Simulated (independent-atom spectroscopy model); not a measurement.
# Data sheet for KMgH₃ from an independent-atom model

Density 1.692 g/cm³ (from a cell in the Crystallography Open Database); formula mass 66.5 g/mol; mass fractions K 58.8 %, Mg 36.6 %, H 4.6 %.

**Ion backscattering.** Simulated ion backscattering from a thin film (Rutherford cross sections with L'Ecuyer screening, mean atomic weights, no energy loss or resonances); ideal resolution, and atoms about as light as the ion give no peak.

Conditions: 2.3 MeV ⁴He ions, scattering angle 170°.

```
energy (keV)  assignment  relative intensity  kinematic factor  cross section (b/sr)
        1189          Mg                38.6            0.5170                 0.136
        1530           K               100.0            0.6651                 0.351
```

**Neutron scattering length density.** Computed from tabulated neutron scattering lengths and cross sections; absorption goes as the wavelength, and magnetic scattering is left out.

Wavelength 1 Å, hydrogen as deuterium at the same cell volume (the density given is that of the natural compound).

```
Scattering length density                                : 4.46 × 10⁻⁶ Å⁻²
Critical q                                               : 0.0150 Å⁻¹
Absorption coefficient                                   : 0.0185 cm⁻¹
Incoherent coefficient                                   : 0.0997 cm⁻¹
N × coherent cross section (no crystal structure)        : 0.339 cm⁻¹
1/e length, absorption and incoherent                    : 84.7 mm
X-ray scattering length density at Cu Kα (rₑNΣf₁, Henke) : 14.9 × 10⁻⁶ Å⁻²
```
